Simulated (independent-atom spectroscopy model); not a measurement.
Simulated: angle-resolved photoelectron peak ratio of a uniform film on a substrate, with effective attenuation lengths from TPP-2M inelastic mean free paths (nominal band gaps) corrected for elastic scattering by the single-scattering albedo, Dirac-Hartree-Slater cross sections, magic-angle geometry in the dipole approximation. Angles are from the surface normal. Film WO₃ (6.52 g/cm³) on SiO₂ (2.2 g/cm³), photon energy 1486.7 eV, peaks W 4d5/2 (film) and Si 2s (substrate).

Attenuation lengths: 1.84 nm for the film peak in the film, 1.96 nm for the substrate peak in the film and 3.46 nm in the substrate.

Q: The model is R = R∞·[1 − exp(−d/(L_f cos θ))]/exp(−d/(L_s cos θ)), with L_f and L_s the lengths of the film and substrate peaks in the film, and R∞ = 4.128 the ratio of the two bulk signals. How thick is the film?

```csv
emission angle (°),film/substrate ratio
0,5.93
10,6.06
20,6.51
30,7.38
40,8.98
45,10.3
50,12.2
55,15.0
```

A: d = 1.7 nm. At normal emission 1 − exp(−d/L_f) = 0.602 and exp(−d/L_s) = 0.419, which gives R ≈ 5.93.
